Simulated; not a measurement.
Computed with DFT PBEsol, scalar-relativistic, plane waves, PAW.

Plane waves to 420 eV, a k mesh through Γ of 12×8×8 on the computed 4-atom cell and Gaussian smearing (0.10 eV); no spin polarisation.

```xyz
4
Lattice="4.0627 0.0000 0.0000 0.0000 6.0005 0.0000 0.0000 0.0000 5.9149" Properties=species:S:1:pos:R:3 pbc="T T T"
Ca    0.0000    0.0000    0.4136
Ca    2.0314    3.0002    5.5013
Mg    2.0314    0.0000    3.4370
Mg    0.0000    3.0002    2.4779
```

(1) Is this geometry at equilibrium? Which atom feels the largest force?

(2) Give all forces and the stress.

## Answers

(1) It isn't. Atom 1 (Ca) feels (0.00, 0.00, 0.14) eV/Å, 0.139 eV/Å in size, and symmetry-related atoms feel the same size.

(2)
| atom | Fx | Fy | Fz |
| --- | --- | --- | --- |
| Ca1 | 0.000 | 0.000 | 0.139 |
| Ca2 | 0.000 | 0.000 | -0.139 |
| Mg3 | 0.000 | 0.000 | -0.092 |
| Mg4 | 0.000 | 0.000 | 0.092 |
Stress (GPa, compression positive):
```
-2.39  0.00  0.00
 0.00 -2.57  0.00
 0.00  0.00 -2.64
```

Timing: the PBEsol single point behind this (4 atoms in its input) needed 62 s of wall time on one thread (processor not recorded). Command: `dft run input.yaml --threads 1 --pin off --max-ram 1331MiB --backend cpu --events-out ev --progress --plain --runs-dir out`. The program was a development build.
